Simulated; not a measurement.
**AcSb, relaxed from a CuPt-type start to space group Fm-3m (read at 0.02 Å)**

Level of theory: DFT, PBEsol, scalar-relativistic, no spin polarisation; plane waves to 600 eV with PAW datasets, Γ-centred 8×8×8 mesh, 0.05 eV Gaussian smearing. The datasets are the program's generated set soft_2.

```yaml
crystal:
  lattice:
    - [2.36656, 1.36633, 3.87129]
    - [-2.36656, 1.36633, 3.87129]
    - [0.00000, -2.73267, 3.87129]
  atoms:
    - { symbol: Ac, position: [0.50000, 0.50000, 0.50000] }
    - { symbol: Sb, position: [0.00000, 0.00000, 0.00000] }
```

The structure was built from a prototype; whether the compound forms in it isn't claimed.

Which orbitals carry the states at the Fermi level, and how many states are there?

Within 0.1 eV of it: Sb 5p 50 %, Ac 6d 35 %, Ac 5f 14 % (shares among the projected shells). The density of states at the Fermi level is about 0.15 states/eV per cell, averaged over 0.3 eV.

Density of states (tetrahedra, averaged over 0.5 eV; states/eV per cell of 2 atoms; energy in eV from the Fermi level):

```tsv
E (eV)	DOS
-3.10	0.49
-2.60	1.51
-2.10	1.31
-1.60	2.06
-1.10	4.68
-0.60	1.72
-0.10	0.26
0.40	0.30
0.90	0.65
1.40	1.13
1.90	1.48
2.40	1.58
2.90	2.20
3.40	3.20
3.90	3.78
```

Formal charges Ac³⁺, Sb³⁻ balance and leave closed shells on every ion, yet the run finds no gap: the anions' valence bands overlap the cations' empty bands by 0.4 eV on the mesh. Semilocal functionals make gaps too small, by up to about 1 eV in such compounds, so the real crystal may have a narrow gap or be a semimetal.

Spin–orbit coupling, which matters for such heavy elements, is left out.

Timing: the PBEsol single point behind this (2 atoms in its input) needed 28 s of wall time on 4 threads (processor not recorded). The program was a development build.
